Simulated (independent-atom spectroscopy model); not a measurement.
**K₂H₄OsO₆: core-loss edges**

Material: K₂H₄OsO₆, density 4.165 g/cm³ (from a cell in the Crystallography Open Database). Calculated core-loss signals from Born partial cross sections, each subshell integrated from its own tabulated edge; fine structure, white lines and giant resonances are missing. Listed are K, p, d and f edges from 35 to 3200 eV; where a pair is split by more than 0.35 of the window only the lower edge is given, and overlap of windows is ignored.

Conditions: 200 keV beam, collection semi-angle 50 mrad, window 100 eV.

```
edge (eV)  assignment  relative intensity  cross section (b)
       44     Os O2,3               100.0             125000
       51     Os N6,7                50.1              62800
      278     Os N4,5                 4.0               5070
      295      K L2,3                38.5              24100
      471       Os N3                 1.1               1360
      532         O K                10.1               2100
     1960       Os M5                0.30                382
     2457       Os M3               0.076               95.1
```

Question: How do the shares of the listed intensity compare with the atomic fractions?

Answer: Os: 76.2 % of the intensity, 7.7 % of the atoms; K: 18.9 % of the intensity, 15.4 % of the atoms; O: 4.9 % of the intensity, 46.2 % of the atoms. Partial cross sections fall steeply with edge energy. No peak is listed for H (not excited, outside the range or under the cut).
